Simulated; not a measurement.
## Rb2Ba8LiSb6O2: do the settings matter for the field gradients?

Cell: a computed structure from the Materials Project (it need not be an observed phase), taken as it stands.

```xyz
19
Lattice="9.2530 0.0000 0.0000 -0.6286 9.2646 0.0000 -4.3707 -4.5539 8.2276" Properties=species:S:1:pos:R:3 pbc="T T T"
Rb    8.5930    9.1997    0.0154
Rb    4.3705    4.6747    0.0285
Ba    3.1795   -1.3005    5.8546
Ba   -3.4058    1.5596    5.8546
Ba    7.6818    2.8892    2.4025
Ba    1.0260    3.3930    5.6111
Ba    1.2893    6.0332    2.4085
Ba   -1.3700   -3.0265    5.9021
Ba    3.0442    1.4965    2.5301
Ba    5.9415   -1.2154    2.6225
Li   -1.6780    5.8067    2.8870
Sb    1.2403   -3.4721    8.1977
Sb    0.9812    3.4173    0.0566
Sb   -1.3813    3.6603    8.2054
Sb    7.7307    5.7661    0.1317
Sb   -0.0845   -0.0406    4.0930
Sb    4.3806    4.7460    4.0775
O    -0.4805    4.7828    3.9388
O     4.5012    0.1409    4.1914
```

Sites (sets of like atoms) are named by element and the number of their first atom in this list.

Reference run. Level of theory: DFT, PBE, plane waves and PAW, scalar-relativistic, 420 eV cutoff, Γ-centred 4×4×4 k-points, Fermi–Dirac smearing 0.05 eV.

Question: The input is changed as follows: `accuracy`: not typed → high; `kpoints.mp_grid.grid`: [4, 4, 4] → [2, 2, 2]. What happens to V_zz (10²¹ V/m²) and η?

Answer: 

| site | atom | V_zz reference | η reference | V_zz changed | η changed |
| --- | --- | --- | --- | --- | --- |
| Rb1 | 1 | -3.69 | 0.90 | -3.73 | 0.95 |
| Rb2 | 2 | -3.83 | 0.74 | -3.87 | 0.79 |
| Ba6 | 6 | -6.01 | 0.24 | -6.06 | 0.23 |
| Ba8 | 8 | -3.42 | 0.78 | -3.37 | 0.74 |
| Ba9 | 9 | -11.76 | 0.39 | -11.79 | 0.39 |
| Ba10 | 10 | -6.31 | 0.52 | -6.40 | 0.51 |
| Sb12 | 12 | 45.7 | 0.12 | 45.7 | 0.12 |
| Sb13 | 13 | 27.1 | 0.16 | 27.5 | 0.16 |
| Sb14 | 14 | 46.0 | 0.12 | 46.0 | 0.12 |
| Sb15 | 15 | 30.2 | 0.25 | 30.6 | 0.25 |
| Sb16 | 16 | 7.48 | 0.73 | 7.52 | 0.74 |
| Sb17 | 17 | 7.76 | 0.75 | 7.83 | 0.76 |

The largest change of V_zz is on Sb15, from 30.2 to 30.6. In per cent, |V_zz| changes by +1 on Rb, -1 to +2 on Ba, 0 to +1 on Sb (all sites that start above 2). The table leaves out 7 of the 19 sites, with |V_zz| up to 9.39; their tensors move by 0.08 at most along any direction. The statements above cover all sites. SCF iterations: 11 and 16. In the changed run the k-mesh is coarser than the standard one, so its values aren't converged ones.

On the reference run: With no gap above 0.1 eV, as in a metal, the gradients can converge slowly in k. Without spin–orbit coupling (the program notes it for Ba, Rb and Sb) the gradients can shift by some per cent, and by up to a factor of two, as the program warns. With these PAW files V_zz is typically within 2 to 3 % of all-electron values, but misses above 10 % occur on Li, Sb.

Of two timed runs behind this (inputs of 19 atoms), the shorter needed 2.1 min of wall time and the longer 10 min, on 2 threads of Intel Xeon at 2.5 GHz (Skylake/Cascade Lake). Launch command: `dft run input.yaml --threads 2 --pin off --max-ram 5120MiB --backend cpu --events-out ev --progress --plain --runs-dir out`. The hosts were shared with other jobs. The program was a development build.
